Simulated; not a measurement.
Ge2Sb2Te5:
```xyz
9
Lattice="4.2880 0.0000 0.0000 -2.1440 3.7135 0.0000 0.0000 0.0000 55.0000" Properties=species:S:1:pos:R:3 pbc="T T F"
Ge     2.1440     1.2378    25.7634
Sb     0.0000     0.0000    22.0297
Te     0.0000     0.0000    27.5000
Te     0.0000     2.4757    24.0685
Te     2.1440     1.2378    20.3262
Ge     0.0000     2.4757    29.2366
Sb     0.0000     0.0000    32.9703
Te     2.1440     1.2378    30.9315
Te     0.0000     2.4757    34.6738
```
The layer is periodic in x and y and isolated along z.

Relaxed with PBE.

All from DFT-PBE with PAW potentials, unless another level is named. Give the HSE06 ionisation potential.

5.13 eV.

Give the electron effective mass, in the valley on the Γ–M line, 9 % of the way from Γ, at k = (−0.046, 0, 0) in fractional coordinates, from the band's curvatures along x and y (this Γ–M line runs oblique to both, so they are not the principal axes).

0.082 along x, 0.095 along y (mₑ).

Predict the hole effective mass with spin–orbit coupling, in the valley on the Γ–M line, 30 % of the way from Γ, at k = (0, 0.151, 0) in fractional coordinates (this Γ–M line runs along y).

0.38 along x, 0.20 along y (mₑ).

Next, the HSE06 gap on the PBE cell?

1.05 eV.

Predict the hole effective mass, in the valley very close to the Γ–M line, 31 % of the way from Γ, at k = (−0.003, 0.156, 0) in fractional coordinates (this Γ–M line runs along y).

0.71 along x, 0.17 along y (mₑ).

Space group P-3m1. The layer was taken from the Materials Project entry mp-1224375; whether it exists free-standing was not checked. The cell was relaxed with PBE under the symmetry of its start; whether a distortion lowers the energy is not shown. Scalar-relativistic: spin–orbit coupling is off unless named, which matters more the heavier the elements.

Potentials: the later of the program's two PAW sets.
